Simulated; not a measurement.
Monolayer Mo$_{2}$CH$_{2}$O$_{2}$ (M2XT2 MXene (fcc sites)-type, P-3m1 in the vacuum cell, 7 atoms) is relaxed with plane-wave PAW r²SCAN+D4. What in-plane lattice and thickness result?

a = 2.929 Å; 7.41 Å between the outermost nuclei.

Electronic character: metallic. Work function: 1.98 eV. Gap with spin–orbit coupling: none.

The layer was typed in or built on a layer type; whether it exists free-standing was not checked. The cell was relaxed with r²SCAN+D4 under the symmetry of its start; whether a distortion lowers the energy is not shown. The run is not spin-polarised. No Hubbard U is applied. Spin–orbit coupling is left out wherever it is not named.

Potentials: the later of the program's two PAW sets.
